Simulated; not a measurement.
Consider the following.

GaSb:
```cif
data_Ga4Sb4
_chemical_formula_sum 'Ga4 Sb4'
_space_group_name_H-M_alt 'P63mc'
_space_group_IT_number 186
_space_group_name_Hall 'P 6c -2c'
_cell_length_a 4.31284
_cell_length_b 4.31284
_cell_length_c 14.15461
_cell_angle_alpha 90.000
_cell_angle_beta 90.000
_cell_angle_gamma 120.000
loop_
_atom_site_label
_atom_site_type_symbol
_atom_site_symmetry_multiplicity
_atom_site_Wyckoff_symbol
_atom_site_fract_x
_atom_site_fract_y
_atom_site_fract_z
_atom_site_occupancy
Ga1 Ga 2 b 0.33333 0.66667 0.49977 1
Sb1 Sb 2 b 0.66667 0.33333 0.18776 1
Ga2 Ga 2 a 0.00000 0.00000 0.25049 1
Sb2 Sb 2 a 0.00000 0.00000 0.43698 1
```

This is the PBEsol-relaxed structure.

Problem. All from the unnamed program at the PBEsol level (PAW), unless another level is named. Estimate the electronic character.

Solution. no gap, with almost no states at the Fermi level (zero-gap or semimetallic).

Problem. And the formation energy from the elements (no fitted shifts)?

Solution. -0.12 eV/atom.

Problem. Predict the HSE06 gap on the PBEsol cell.

Solution. 0.87 eV (a hybrid on a coarse mesh can open a false gap in a semimetal).

Problem. What about the gap with spin–orbit coupling?

Solution. none (metallic).

Space group P6_3mc. The start of the workflow was typed in or built on a structure type; the Crystallography Open Database copy checked does not list it. It is not the phase usual at ambient conditions (space group No. 216). The cell was relaxed with PBEsol under the symmetry of its start; of distortions, only those at the zone centre were tested. The references are the lowest solids computed at this level, not always the standard phases. Scalar-relativistic: spin–orbit coupling is off unless named, which matters more the heavier the elements.

Potentials: the earlier of the program's two PAW sets. The files were generated under PBE; for other functionals the program regenerates the frozen cores, and for LDA and PBEsol the local potential too.
